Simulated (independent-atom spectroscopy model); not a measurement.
Simulated: angle-resolved photoelectron peak ratio of a uniform film on a substrate, with effective attenuation lengths from TPP-2M inelastic mean free paths (nominal band gaps) corrected for elastic scattering by the single-scattering albedo, Dirac-Hartree-Slater cross sections, magic-angle geometry in the dipole approximation. Angles are from the surface normal. Film LiNbO₃ (4.25 g/cm³) on SiO₂ (2.2 g/cm³), photon energy 1253.6 eV, peaks Nb 3d5/2 (film) and Si 2s (substrate).

Attenuation lengths: 1.87 nm for the film peak in the film, 1.95 nm for the substrate peak in the film and 2.93 nm in the substrate.

Q: The model is R = R∞·[1 − exp(−d/(L_f cos θ))]/exp(−d/(L_s cos θ)), with L_f and L_s the lengths of the film and substrate peaks in the film, and R∞ = 2.880 the ratio of the two bulk signals. How thick is the film?

```tsv
emission angle (°)	film/substrate ratio
0	1.33
10	1.35
20	1.43
30	1.58
40	1.84
45	2.03
50	2.30
55	2.68
```

A: d = 0.72 nm. At normal emission 1 − exp(−d/L_f) = 0.319 and exp(−d/L_s) = 0.692, which gives R ≈ 1.33.
